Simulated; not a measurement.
Al2Cu (Al2Cu type, space group I4/mcm)

```xyz
6
Lattice="-3.0297 3.0297 2.4370 3.0297 -3.0297 2.4370 3.0297 3.0297 -2.4370" Properties=species:S:1:pos:R:3 pbc="T T T"
Al     0.9591     3.9888     0.0000
Al     0.9591     2.0706     2.4370
Al     2.0706     0.9591     0.0000
Al     2.0706    -0.9591     2.4370
Cu     0.0000     0.0000     1.2185
Cu     0.0000     0.0000     3.6555
```

In this cell atom 1 (Al, nearest neighbour Cu at 2.587 Å; its periodic images, 4.9 Å or more away, move with it) is moved by s towards the nearest neighbour, unit vector (-0.371, 0.800, -0.471); all other atoms and the cell stay fixed.

These are PBE (plane waves to 420 eV, PAW, scalar-relativistic) values and carry that method's errors. k mesh 10×10×10 (Γ-centred), Fermi-Dirac smearing 0.05 eV. Energies are smeared free energies. Compression counts positive. With partly filled bands, energies and forces of such displacements shift with the k mesh and the smearing. F∥ is the force on the atom along that direction. Al2Cu is run without spin polarisation. Al2Cu was relaxed with its symmetry unable to fall. The PAW data are the program's earlier set. The zero of ΔE is the undisplaced structure.

```csv
s (Å),F∥ (eV/Å),P (GPa),ΔE (meV/cell)
-0.260,1.333,0.9,175
-0.208,1.064,0.6,112
-0.156,0.803,0.3,64
-0.104,0.543,0.1,29
-0.052,0.280,0.0,7
0.000,0.006,-0.1,0
0.052,…,0.0,7
0.104,…,0.2,30
0.156,-0.938,0.4,70
0.208,-1.318,0.7,128
0.260,-1.744,1.2,208
```

Problem. Some entries are withheld; supply them.

Solution. 
- 0.052, F∥ (eV/Å): -0.284
- 0.104, F∥ (eV/Å): -0.596

(A displaced cell: forces are minus the slopes of the energy, force constants its curvatures, and phonons follow from these.)
